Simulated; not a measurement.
LiCl (rock salt), relaxed with PBE (plane waves, PAW): a = 5.1499 Å, b = 5.1499 Å, c = 5.1499 Å, α = 90.00°, β = 90.00°, γ = 90.00°.

gap (eV): 6.26
ΔH_f (eV/atom): -1.82
B₀ by P(V) fit (GPa): 31.8
K_Hill (GPa): 31.8
G_Hill (GPa): 20.3
ε∞: 2.94
ε0: 15.5
highest Γ mode, no LO–TO term (cm⁻¹): 167
electron conductivity mass (mₑ): 0.47
Θ_D (K): 402

Q: The same phase is relaxed and computed with LDA in the same code. What are the cell and these values now?

A: a = b = c = 4.9646 Å, α = β = γ = 90.00°.

- gap (eV) = 6.48
- ΔH_f (eV/atom) = -1.89
- B₀ by P(V) fit (GPa) = 40.8
- K_Hill (GPa) = 40.9
- G_Hill (GPa) = 27.5
- ε∞ = 3.18
- ε0 = 10.4
- highest Γ mode, no LO–TO term (cm⁻¹) = 228
- electron conductivity mass (mₑ) = 0.42
- Θ_D (K) = 459

All cells were relaxed under the symmetry of their starts (and spin orders); stability against distortions was not tested throughout.

Potentials: the later of the program's two PAW sets.

The program is a plane-wave DFT code.

Formation energies count from the lowest solids of the elements computed at the same level, not from gases.
